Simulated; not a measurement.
Given:

P2W:
```xyz
6
Lattice="4.2285 1.5739 0.0000 -4.2285 1.5739 0.0000 -3.6376 0.0000 6.5017" Properties=species:S:1:pos:R:3 pbc="T T T"
P     -3.1463     1.5739     0.1600
P     -0.4913     1.5739     6.3417
P     -3.0410     1.5739     3.9047
P     -0.5966     1.5739     2.5970
W      1.8266     1.5739     1.9103
W     -5.4642     1.5739     4.5914
```

This is the PBEsol-relaxed structure.

Q: All from PBEsol (plane waves, PAW), unless another level is named. Predict the electronic character.

A: metallic (no gap).

Q: Next, the formation energy from the elements (no fitted shifts)?

A: -0.48 eV/atom.

Q: Predict the density of states at the Fermi level.

A: 0.24 states/eV per atom (mean over ±0.08 eV).

Q: And the gap with spin–orbit coupling?

A: none (metallic).

Space group C2/m. The workflow started from a Materials Project entry (that database holds measured and hypothetical structures alike); the Crystallography Open Database files this formula in space group No. 12, but the cells were not matched. Its standing as an ambient phase is unchecked. The cell was relaxed with PBEsol under the symmetry of its start; of distortions, only those at the zone centre were tested. The run is not spin-polarised. The references are the lowest solids computed at this level, not always the standard phases. Spin–orbit coupling is left out wherever it is not named.

Potentials: the earlier of the program's two PAW sets. The files were generated under PBE; for other functionals the program regenerates the frozen cores, and for LDA and PBEsol the local potential too.
